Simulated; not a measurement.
HfSi2 in space group Cmcm (No. 63; Si on 4c, Si on 4c, Hf on 4c) is relaxed with DFT-PBE with PAW potentials. What lattice parameters of the conventional cell result?

a = 3.684 Å, b = 14.584 Å, c = 3.659 Å.

Give the free coordinates with the occupied sites.

In one choice of origin and axes:

```tsv
atom	site	symmetry	x	y	z
Si	4c	m2m	0.0000	0.0544	0.2500
Si	4c	m2m	0.0000	0.2498	0.7500
Hf	4c	m2m	0.0000	0.3945	0.2500
```

Is it a metal or does it have a gap at this level?

No gap at this level.

Symmetry was held in the PBE relaxation. The run is not spin-polarised. Spin–orbit coupling is left out wherever it is not named.

Potentials: the later of the program's two PAW sets.
